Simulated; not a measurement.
# Understanding AcP (zincblende structure) from first principles

Computed with an electronic-structure code (plane waves, PAW, 600 eV cutoff): PBE, scalar-relativistic, no spin polarisation, 10×10×10 k-mesh, Gaussian smearing of 0.05 eV. The datasets are the program's generated set soft_2.

The cell came from substitution into a structure type; whether the compound takes it is for experiment to say.

The relaxed structure (symmetry read at 0.01 Å). It takes space group F-43m (No. 216, cubic). The conventional cell has a = 6.867 Å, b = 6.867 Å, c = 6.867 Å, α = 90.00°, β = 90.00°, γ = 90.00°. Ac (site symmetry -43m) has 4 P at 2.97 Å as nearest neighbours. P (site symmetry -43m) has 4 Ac at 2.97 Å as nearest neighbours. (Neighbours are counted to 15 % beyond the shortest distance.)

Should it be a metal or an insulator?

Formal charges Ac³⁺, P³⁻ balance and leave closed shells on every ion, so a band insulator is expected, and the gap is 1.31 eV.

What kind of gap is it?

It is indirect: 1.31 eV, against 1.56 eV for the smallest direct gap. Within 0.6 eV of the edges the projected states are 71 % P 3p at the top of the valence band and 80 % Ac 6d at the bottom of the conduction band. The valence edge mixes anion p with metal states, so the bond is partly covalent and the gap isn't a plain transfer from P to Ac.

How ionic is it?

Bader charges against formal ones: Ac +1.76 (+3), P −1.76 (−3). The cations give up 59 % of the formal charge; Bader charges stay under formal ones because the anions' density reaches into the cations' basins, the more so the higher the formal charge and the softer the anion.

How stiff is it, in energy terms?

B0·V0 = 42.3 GPa × 40.45 Å³ = 10.68 eV/atom sets the scale: near the minimum ΔE ≈ ½ B0 V0 x², with x = V/V0 − 1, and a pressure of 0.4 GPa squeezes the volume by about 1 %. At the ends of the curve: x = −5.4 % predicts 15.7 meV/atom and the run gives 17.2; x = +10.1 % predicts 54.3 meV/atom and the run gives 46.6. The curve is steeper than the parabola on the compressed side and flatter on the expanded side: the bulk modulus rises with pressure.

Which Debye temperature follows from the elastic moduli?

K = 42 GPa and G = 5.5 GPa (Hill). With a density of 5.291 g/cm³ (mean mass 129.0 u, 40.48 Å³/atom), K = 42.2 and G = 5.47 GPa from the unrounded constants, v_l = √((K + 4G/3)/ρ) = 3060 m/s and v_t = √(G/ρ) = 1020 m/s. The mean [(1/v_l³ + 2/v_t³)/3]^(−1/3) is 1160 m/s, and θ_D = (ħ/k_B)(6π²/V)^(1/3) v_m ≈ 100 K, with V the volume an atom.

All results together:

```
Volume                                                : 40.48 Å³/atom
Band gap                                              : 1.31 eV
Smallest direct gap                                   : 1.56 eV
Bader charges                                         : Ac 1.76; P -1.76 e
f electrons (orthogonalised atomic orbitals)          : Ac 0.36
Formation energy from the elements (0 K, uncorrected) : -1.08 eV/atom
Bulk modulus (Birch–Murnaghan)                        : 42 GPa
Pressure derivative B0′                               : 3.7
Shear modulus (Hill)                                  : 5.5 GPa
Young's modulus                                       : 15.7 GPa
Poisson's ratio                                       : 0.44
Elastically stable                                    : yes
```

Semilocal functionals underestimate band gaps, commonly by a third or more. For elements this heavy, spin–orbit coupling would shift levels and gaps; it isn't included here.

Wall time of the runs with 2 atoms in the input, where recorded: PBE single point (8 runs), 6.1 to 47 s each; PBE elastic-constant run, 3.8 min. They ran on 2 threads (processor not recorded). This isn't a like-for-like benchmark. The program was a development build.
